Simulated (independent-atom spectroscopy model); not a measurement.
Calculated thin-foil intensities (RBEB ionisation, xraylib yields and rates) for an ideal detector. Only a fixed set of main lines is modelled (Kα, Kβ; from Sc Lℓ, Lη, Lα, Lβ1-4,6,15, Lγ1-3; from Gd Mα and Mβ, which are rough), and Siegbahn partners within 80 eV are merged at their weighted mean. Lines under 0.5 % are left out. Conditions: 80 keV beam, spectrum up to 20 keV.

Question: Which composition gives this spectrum?

| energy (keV) | relative intensity |
| --- | --- |
| 0.743 | 7.4 |
| 0.760 | 1.9 |
| 0.851 | 100.0 |
| 0.868 | 27.5 |
| 0.940 | 5.3 |
| 1.254 | 41.5 |
| 4.289 | 3.5 |
| 4.730 | 1.1 |
| 4.838 | 89.7 |
| 5.263 | 39.3 |
| 5.276 | 5.9 |
| 5.363 | 9.0 |
| 5.434 | 0.80 |
| 5.613 | 14.5 |
| 6.054 | 6.5 |
| 6.335 | 3.5 |
| 7.472 | 88.2 |
| 8.265 | 12.0 |

In this model the signal per atom, relative to the largest, is 1.00 for the peak at 0.851, 0.831 for the peak at 1.254, 0.897 for the peak at 4.838.

A. CeMgNi₄
B. CeMg₂Ni₉
C. Ce₂MgNi₂
D. Ce₂Mg₂Ni

Answer: C. Assignments: 0.743 Ni Lℓ, 0.760 Ni Lη, 0.851 Ni Lα1,2, 0.868 Ni Lβ1, 0.940 Ni Lβ3,4, 1.254 Mg Kα1,2, 4.289 Ce Lℓ, 4.730 Ce Lη, 4.838 Ce Lα1,2, 5.263 Ce Lβ1, 5.276 Ce Lβ4, 5.363 Ce Lβ3, 5.434 Ce Lβ6, 5.613 Ce Lβ2,15, 6.054 Ce Lγ1, 6.335 Ce Lγ2,3, 7.472 Ni Kα1,2, 8.265 Ni Kβ1,3. Intensity over signal per atom gives Ni 100.0/1.00 ≈ 100, Mg 41.5/0.831 ≈ 50, Ce 89.7/0.897 ≈ 100, in the ratio 2 : 1 : 2.
